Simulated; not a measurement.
CoGe in space group Cmcm (No. 63; Ge on 4c, Co on 4c) at seven volumes, the unnamed program at the PBE level (PAW), shape and atoms relaxed at each. One row is withheld.

```csv
V (Å³/atom),P (GPa)
11.616,18.75
11.999,11.37
12.382,5.18
12.765,-0.01
13.148,?
13.531,-7.89
13.914,-10.80
```

Question: Fit the shown pressures and predict the withheld one.

Answer: P = (3/2)B₀(x^(7/2) − x^(5/2))[1 + (3/4)(B′ − 4)(x − 1)] with x = (V₀/V)^(2/3). Least squares on the six rows gives V₀ = 12.766 Å³/atom, B₀ = 156 GPa, B′ = 5.08. At V = 13.148, x = 0.9805 and P = -4.27 GPa. The run itself gave -4.32 GPa.

The cell is a constructed one: a structure type filled with these elements; neither database checked (COD, Materials Project) lists it. Whether it is the stable phase at ambient conditions was not checked. The cell was relaxed with PBE under the symmetry of its start; whether a distortion lowers the energy is not shown. The workflow began spin-polarised and lost its moments.

Potentials: the later of the program's two PAW sets.
